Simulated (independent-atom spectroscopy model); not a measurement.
# X-ray reflectivity of VO₂ / AlN / GaAs

Simulated: specular X-ray reflectivity by Parratt recursion with Névot-Croce roughness and Henke factors; no beam divergence or background; θ is the grazing angle of incidence, not 2θ. Photon energy 8047.8 eV; layers from the top.

```csv
layer,density (g/cm³),thickness (nm),roughness of its top (nm)
VO₂,4.21,4.93,0.92
AlN,3.21,6.28,0.6
GaAs,5.32,substrate,0.54
```

| θ (°) | log₁₀ R |
| --- | --- |
| 0.1 | -0.02 |
| 0.15 | -0.03 |
| 0.2 | -0.04 |
| 0.25 | -0.07 |
| 0.3 | -0.27 |
| 0.35 | -1.56 |
| 0.4 | -1.33 |
| 0.45 | -1.45 |
| 0.5 | -1.70 |
| 0.55 | -2.06 |
| 0.6 | -2.54 |
| 0.65 | -3.04 |
| 0.7 | -3.18 |
| 0.75 | -3.09 |
| 0.8 | -3.11 |
| 0.85 | -3.26 |
| 0.9 | -3.57 |
| 0.95 | -4.13 |
| 1 | -5.62 |
| 1.05 | -4.77 |
| 1.1 | -4.24 |
| 1.15 | -4.10 |
| 1.2 | -4.13 |
| 1.25 | -4.30 |
| 1.3 | -4.61 |
| 1.35 | -5.13 |
| 1.4 | -5.91 |
| 1.45 | -5.63 |
| 1.5 | -5.26 |
| 1.55 | -5.15 |
| 1.6 | -5.19 |
| 1.65 | -5.35 |
| 1.7 | -5.60 |
| 1.75 | -5.90 |
| 1.8 | -6.11 |
| 1.85 | -6.14 |
| 1.9 | -6.14 |
| 1.95 | -6.20 |
| 2 | -6.38 |
| 2.05 | -6.69 |

The reflectivity stays below one half from 0.35° on. Away from its ends the grid shows 4 minima deeper than 0.02 in log₁₀ R, and log₁₀ R is -6.7 at 2.05°.
